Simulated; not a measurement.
The relaxed structure here is a generated cell of In: the first start was made by a random draw of sites in a space group, and the end was not matched to a known phase here, so it may be hypothetical. Known forms of In include space group No. 139.

One stationary structure of In. Space group P4₃22 (No. 95). All values below come from PBE (plane waves to 420 eV, PAW, scalar-relativistic).

Space group P4₃22 (No. 95); a = b = 6.792 Å, c = 3.182 Å, α = β = γ = 90.00°

```tsv
atom	site	symmetry	x	y	z
In	4b	.2.	0.5000	0.8009	0.5000
```

For In, the volume per atom is 36.70 Å³ and the band gap is no gap (metallic). The density of states at the Fermi level is about 0.41 states/eV/atom (0.05 eV Fermi–Dirac broadening, 7×7×15 k-mesh) and the shortest distances is In–In 3.00 Å. The k-mesh comes out as 7×7×15.

Band energies at high-symmetry points (eV from the Fermi level; labels of this space group; no spin-orbit coupling), from −5 eV up to 2.8 eV:

```csv
point,energies
Γ,-4.99 -4.99 -2.85 -0.41 1.05 1.05
X,-4.85 -4.58 -1.50 -1.02 0.72 1.48
M,-2.31 -1.23 -0.41 -0.41 2.39
Z,-4.63 -4.63 -1.92 -1.92 -0.91 -0.91 -0.81 -0.81 1.59 1.59
R,-4.28 -4.28 -3.04 -3.04 -0.80 -0.80 -0.34 -0.34 2.19 2.19
A,-3.83 -3.83 -3.10 -3.10 -2.55 -2.55 1.52 1.52 2.52 2.52
```

No spin polarisation in the result.

The run could not lose the symmetry of its start: the end is stationary, and may be a saddle point rather than a minimum.
